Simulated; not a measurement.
Here is the system:

CsPbBr3:
```xyz
5
Lattice="5.9706 0.0000 0.0000 0.0000 5.9706 0.0000 0.0000 0.0000 5.9706" Properties=species:S:1:pos:R:3 pbc="T T T"
Cs     0.0000     0.0000     0.0000
Pb     2.9853     2.9853     2.9853
Br     0.0000     2.9853     2.9853
Br     2.9853     2.9853     0.0000
Br     2.9853     0.0000     2.9853
```

This is the HSE06-relaxed structure.

Problem. All from HSE06 in a plane-wave PAW code, unless another level is named. Predict the band gap.

Solution. 2.34 eV (direct).

Problem. What about the valence-band maximum?

Solution. at R.

Space group Pm-3m (cubic perovskite). This is a known high-temperature phase of the composition, computed here at zero pressure and temperature. The HSE06 relaxation kept the symmetry of its start; its stability against distortions is not shown here. The hybrid was solved on a coarse mesh, the path and, where they were found, the r²SCAN edge points; its band edges are the extreme levels among these. Spin–orbit coupling is left out wherever it is not named.

Potentials: the later of the program's two PAW sets.
